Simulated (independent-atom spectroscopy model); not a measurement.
# X-ray reflectivity of Cu / AlAs / B₄C / La / Si

Calculated: specular X-ray reflectivity by Parratt recursion with Névot-Croce roughness and Henke factors; no beam divergence or background; θ is the grazing angle of incidence, not 2θ. Photon energy 10000 eV; layers from the top.

```
layer  density (g/cm³)  thickness (nm)  roughness of its top (nm)
   Cu             8.42            24.2                       0.11
 AlAs             3.48            4.53                       0.78
  B₄C             2.25            19.7                       0.16
   La             5.71            26.7                       0.78
   Si             2.33       substrate                       0.33
```

| θ (°) | log₁₀ R |
| --- | --- |
| 0.06 | -0.02 |
| 0.07 | -0.02 |
| 0.08 | -0.03 |
| 0.09 | -0.03 |
| 0.1 | -0.03 |
| 0.11 | -0.04 |
| 0.12 | -0.04 |
| 0.13 | -0.05 |
| 0.14 | -0.05 |
| 0.15 | -0.05 |
| 0.16 | -0.06 |
| 0.17 | -0.06 |
| 0.18 | -0.07 |
| 0.19 | -0.08 |
| 0.2 | -0.08 |
| 0.21 | -0.09 |
| 0.22 | -0.10 |
| 0.23 | -0.11 |
| 0.24 | -0.12 |
| 0.25 | -0.13 |
| 0.26 | -0.15 |
| 0.27 | -0.16 |
| 0.28 | -0.19 |
| 0.29 | -0.22 |
| 0.3 | -0.26 |
| 0.31 | -0.33 |
| 0.32 | -0.44 |
| 0.33 | -0.58 |
| 0.34 | -0.73 |
| 0.35 | -0.90 |
| 0.36 | -0.97 |
| 0.37 | -0.96 |
| 0.38 | -0.98 |
| 0.39 | -0.99 |
| 0.4 | -1.06 |
| 0.41 | -1.29 |
| 0.42 | -1.68 |
| 0.43 | -1.68 |
| 0.44 | -1.53 |
| 0.45 | -1.54 |
| 0.46 | -1.59 |
| 0.47 | -1.56 |
| 0.48 | -1.57 |
| 0.49 | -1.65 |
| 0.5 | -1.66 |
| 0.51 | -1.62 |
| 0.52 | -1.70 |
| 0.53 | -2.01 |
| 0.54 | -2.54 |
| 0.55 | -2.34 |

The reflectivity stays below one half from 0.31° on. Away from its ends the grid shows 4 minima deeper than 0.02 in log₁₀ R, and log₁₀ R is -2.3 at 0.55°.
